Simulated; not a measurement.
# CdTeO, settings compared

The input file (plane waves):

```yaml
crystal:
  lattice:
    - [3.738327, 0.0, 0.0]
    - [0.0, 3.333934, 0.0]
    - [0.0, 0.0, 7.985377]
  atoms:
    - { symbol: Cd, position: [0.0, 0.5, 0.113] }
    - { symbol: Cd, position: [0.5, 0.0, 0.887] }
    - { symbol: O, position: [0.0, 0.0, 0.98] }
    - { symbol: O, position: [0.5, 0.5, 0.02] }
    - { symbol: Te, position: [0.0, 0.0, 0.336] }
    - { symbol: Te, position: [0.5, 0.5, 0.664] }
  symmetry: { tolerance: 0.0003 }
kpoints:
  mp_grid: { grid: [5, 5, 3], shift: [0, 0, 0] }
magnetization:
  spin_polarized: false
scf:
  occupations: { method: gaussian, width: 0.1132 }
hamiltonian:
  pseudopotentials: { kind: paw }
  xc: pbe
basis:
  ecutwfc: 420
output:
  forces: true
  stress: true
  eigenvalues: true
  write_density: true
  write_potential: true
  elf: true
  volumetric_format: npy
```

Launch command:

```bash
dft run input.yaml --threads 1 --pin off --max-ram 2560MiB --backend cpu --events-out ev --progress --plain --runs-dir out
```

Origin of the cell: a known structure type with other elements, at an estimated volume, so it need not be a known compound.

Output of this run (shortened):

```
SCF iter   1: F=—  HF=-31593.872062 eV  Δρ=1.15e-2  dr2=3.16e-1  defer=31
SCF iter   2: F=—  HF=-31593.835984 eV  Δρ=3.78e-3  dr2=7.51e-3  defer=56
SCF iter   3: F=—  HF=-31593.834953 eV  Δρ=9.73e-4  dr2=1.69e-3  defer=56
SCF iter   4: F=—  HF=-31593.834785 eV  Δρ=3.18e-4  dr2=1.60e-4  defer=56
SCF iter   5: F=—  HF=-31593.834765 eV  Δρ=1.11e-4  dr2=1.02e-5  defer=56
SCF iter   6: F=—  HF=-31593.834694 eV  Δρ=3.47e-5  dr2=2.40e-6  defer=56
SCF iter   7: F=—  HF=-31593.834693 eV  Δρ=1.46e-5  dr2=2.07e-7  defer=56
SCF iter   8: F=-31593.834693 eV  HF=-31593.834693 eV  Δρ=5.27e-6  dr2=3.18e-8
SCF 1 converged in 8 iterations: F = -31593.834693 eV  dr2 = 3.18e-8
SCF converged after 8 iterations
Free energy (F): -31593.834693 eV
Harris-Foulkes:  -31593.834693 eV  (|F-HF|=2.35e-8)
Internal energy: -31593.804947 eV  (E = F + TS)
E sigma→0 (E₀):  -31593.819820 eV
Entropy (-TS):   -0.029746 eV (-4.958 meV/atom)
Fermi energy:    13.715704 eV
--- Per-component energies (eV) ---
  E_band       = -1114.217816
  E_kinetic    = 1754.483191
  E_local      = -11971.423236  (includes V_loc(G=0)·N_el)
  E_nonlocal   = -452.985735
  E_hartree    = 6159.196139
  E_xc         = -761.821269
  E_vxc        = -856.739821  (∫ρ·V_xc dr)
  E_paw        = -17805.583634  (= ΣΔE_a)
  E_vpaw       = -1905.934028  (= ΣTr[D̂ρ^β])
  E_aug_tail   = 0.004550  (compensation charges beyond the density's cutoff)
  E_ewald      = -8515.674953
  E_smearing   = -0.029746  (= −TS)
  Σ components = -31593.834693   (vs F -31593.834693, Δ=0.00e0)
--- Forces (eV/Å), atoms counted from 1 ---
  atom   1  Cd     0.000000     0.000000     1.450629
  atom   2  Cd     0.000000     0.000000    -1.450629
  atom   3  O      0.000000     0.000000    -1.624144
  atom   4  O      0.000000     0.000000     1.624144
  atom   5  Te     0.000000     0.000000     5.889500
  atom   6  Te     0.000000     0.000000    -5.889500
  max |Σ_I F_I| component: 8.88e-16 eV/Å
--- Stress (GPa, compression-positive) ---
       42.344685       0.000000       0.000000
        0.000000      69.687147       0.000000
        0.000000       0.000000      57.102034
  P = ⅓ Tr σ = 56.3780 GPa (563.780 kbar)
```

The same input was run again with these changes:

1. `kpoints.mp_grid.grid` [5, 5, 3] → [6, 6, 4]
2. `hamiltonian.xc` pbe → r2scan
3. `scf.initial_density.chi_scale` default → 0.3; `crystal.symmetry` { tolerance: 0.0003 } → { detect: false }
4. `hamiltonian.pseudopotentials` { kind: paw } → { kind: paw, source: jth }; typed moments: none

| run | end | SCF iterations | P (GPa) | max force component (eV/Å) | moment (μB) | ΔE(σ→0) (meV/atom) |
| --- | --- | --- | --- | --- | --- | --- |
| base | converged | 8 | 56.38 | 5.890 | – | 0 |
| 1 | converged | 8 | 55.69 | 5.900 | – | -1.58 |
| 2 | converged | 8 | 54.24 | 5.632 | – | – |
| 3 | converged | 12 | 56.38 | 5.890 | – | 0.00 |
| 4 | input refused | 0 | – | – | – | – |

Energies are compared only where functional, datasets, charge and starting cell are the same.

Caveats of the base run: no spin, though holes on the anions or broken bonds may carry moments; no spin-orbit coupling, though heavy elements are present; the given cell is far from equilibrium, with atoms too close or a volume far off; the k mesh is coarse if the cell is a metal.

Run 2: the cutoff lies below the datasets' advice.

Time of the base run: 8.3 s on 1 thread of Intel(R) Xeon(R) Platinum 8488C (Sapphire Rapids) (shared host), peak memory 0.53 GiB, from the program's own first density.
